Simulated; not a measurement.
In the unnamed program at the r²SCAN level (PAW), TeO$_{2}$ in the tetragonal phase (P4_12_12; Te on 4a, O on 8b) relaxes to a = 4.845 Å, c = 7.703 Å. Against the elements it lies at -1029 meV/atom, with no fitted shifts.

It is gapped at this level: 3.43 eV (indirect). The valence maximum lies on the Γ–X line, 69 % of the way from Γ and the conduction minimum on the M–Γ line, 50 % of the way from M (4 equivalent valleys). HSE06 on the same cell gives 4.16 eV. Gap from r²SCAN with spin–orbit coupling: 3.34 eV. Electrons at the band edge weigh 0.81, 0.98, 1.3 mₑ (principal values). The hole mass is 1.2, 3.0, 6.9 mₑ (principal values).

The bulk modulus is 395 kbar. Bader charges are Te +2.47, O -1.24 e.

The first step of the workflow began from a Materials Project structure, measured or hypothetical; the Crystallography Open Database files this formula in space group No. 92, but the cells were not matched. Whether it is the stable phase at ambient conditions was not checked. Symmetry was held in the r²SCAN relaxation; its stability against distortions is not shown here. The references are the lowest solids computed at this level, not always the standard phases (solids in place of the gases). Scalar-relativistic: spin–orbit coupling is off unless named, which matters more the heavier the elements.

Potentials: the later of the program's two PAW sets.
